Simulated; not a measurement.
Input:

Li$_{2}$Se:
```yaml
crystal:
  lattice:
    - [0.00000, 3.00311, 3.00311]
    - [3.00311, 0.00000, 3.00311]
    - [3.00311, 3.00311, 0.00000]
  atoms:
    - { symbol: Li, position: [0.25000, 0.25000, 0.25000] }
    - { symbol: Li, position: [0.75000, 0.75000, 0.75000] }
    - { symbol: Se, position: [0.00000, 0.00000, 0.00000] }
```

This is the PBE-relaxed structure.

**Question.** All from PBE in a plane-wave PAW code, unless another level is named. Predict the formation energy from the elements (no fitted shifts).

**Answer.** -1.27 eV/atom.

**Question.** What about the hole effective mass, band 1 of 3 at the edge?

**Answer.** 0.83 along [100], 6.1 along [110], 1.9 along [111] (mₑ).

**Question.** What about the conduction-band minimum?

**Answer.** at X (3 equivalent valleys).

Space group Fm-3m (anti-fluorite). The cell was relaxed with PBE under the symmetry of its start. The references are the lowest solids computed at this level, not always the standard phases. Spin–orbit coupling is left out wherever it is not named.

Potentials: the later of the program's two PAW sets.

Edges and masses are those of Kohn–Sham bands, whose gap is no quasiparticle gap.
